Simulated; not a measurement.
# CdPd: strain energy, fitted

CdPd, P4/mmm, a = 3.063 Å, c = 3.723 Å. The structure is a COD entry; whether it is the stable form wasn't checked. The program: PBE, PAW, 420 eV, Γ-centred 14×14×12 mesh on 2 atoms, Gaussian smearing 0.10 eV; no spin polarisation. Series: biaxial strain in the a-b plane, c and atoms relaxed; x is the strain in per cent. y is the free energy over the unstrained cell, V0 = 17.458 Å³/atom.

```tsv
x (%)	y (meV/atom)
-6.0	49.11
-4.0	?
-2.0	4.16
0.0	0.00
2.0	2.88
4.0	7.26
6.0	8.77
```

Q: Fit y = c2 x² + c3 x³ to the other rows, turn c2 into a modulus, and predict the missing energy.

A: Least squares on the rows shown. y = 0.80673 x² − 0.093146 x³. In eV per unit strain² c2 is 8.067; M is the biaxial modulus (E = M V0 ε²): 8.067 × 160.2 / (17.458) = 74 GPa. The unstrained cell keeps some stress along the strain, worth a slope of 0.04 meV/atom per %, which the form leaves out. With a term in x⁴ added, the coefficient of x² becomes 0.8569, 6 % more, which shows how far this figure hangs on the form. At x = -4.0 the fit asked for gives 18.87 meV/atom. The run gave 19.04 meV/atom, so the fit is 0.17 meV/atom too low, within the rms miss on the fitted rows (0.25 meV/atom).

Wall times with 2 atoms in the input, where recorded: PBE single point, 8.2 s; PBE cell relaxation (6 runs), 40 to 59 s each. They ran on one thread (processor not recorded). Each time covers all that its run computed. The program was a development build.
